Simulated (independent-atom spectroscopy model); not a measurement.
Model calculation of the refractive index n = 1 − δ + i β from Henke atomic scattering factors, independent atoms; the tables cover 30 eV to 30 keV.

The intended calculation: Cs₂RbTlCl₆, density 3.362 g/cm³, photon energy 1253.6 eV.

Q: The run returned δ = 3.078e-05 and β = 9.712e-06. What was wrong with the input?

A: The density was typed ten times too small, and δ and β scale with it. The sound input gives δ = 3.078e-04 and β = 9.712e-05. The typed input was:

```yaml
formula: Cs2RbTlCl6
density: 0.3362   # g/cm3
photon_energy: 1253.6   # eV
```
